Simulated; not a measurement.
Mg (space group R-3m)

```xyz
3
Lattice="1.5850 0.9151 7.7778 -1.5850 0.9151 7.7778 0.0000 -1.8302 7.7778" Properties=species:S:1:pos:R:3 pbc="T T T"
Mg     0.0000     0.0000     0.0000
Mg     0.0000     0.0000     5.1809
Mg     0.0000     0.0000    18.1525
```

The slice is a (0001) plane (indices of the conventional cell) through the point (0.222, 0.222, 0.222) (fractional), spanned by u = [1 0 -1] and v = [-1 2 -1] in vectors of this cell: u (3.17 Å) and v (5.49 Å, at 90° to u). It covers one period; positions are fractions (u, v).

All values below come from PBEsol (plane waves to 420 eV, PAW, scalar-relativistic). k mesh 17×17×17. These are valence fields of a PAW run, semicore shells included where kept as valence: close to a nucleus they are smooth pseudo fields. Mg was relaxed with its symmetry unable to fall. This structure of Mg comes from the Materials Project and wasn't matched to a measured cell, so whether it has been observed is unchecked; the measured ambient cells at hand have space group No. 194.

**Question.** The ELF has a maximum in the middle third of the Mg–Mg line. Where, and how high?

**Answer.** 0.58, 1.6 Å from Mg.

**Question.** What is the valence density on the shortest Mg–Mg line in this plane (3.17 Å), at its midpoint?

**Answer.** 0.10 e/Å³.

**Question.** Predict the map of the valence electron density on the slice.

**Answer.** 
```
|9974100000001479|
|8753100000001357|
|5431000000000134|
|1110000000000011|
|0000000000000000|
|0000000000000000|
|0000000000000000|
|0000000000000000|
|0000000000000000|
|0000001111100000|
|0000013454310000|
|0000135787531000|
|0000147999741000|
|0000157999751000|
|0000147999741000|
|0000135787531000|
|0000013454310000|
|0000001111100000|
|0000000000000000|
|0000000000000000|
|0000000000000000|
|0000000000000000|
|0000000000000000|
|1110000000000011|
|5431000000000134|
|8753100000001357|
|9974100000001479|
|9975100000001579|
```
Scale: ten equal steps from -1.06 (start of '0') to 1.50 (end of '9'), in the order '0123456789'. Values: log₁₀ of the valence density in e/Å³. The map has 16 points along u (one character each, u = 0 at the left) and 28 along v (v = 0 in the bottom row). The scale is logarithmic, as a density can span decades between atoms and voids.
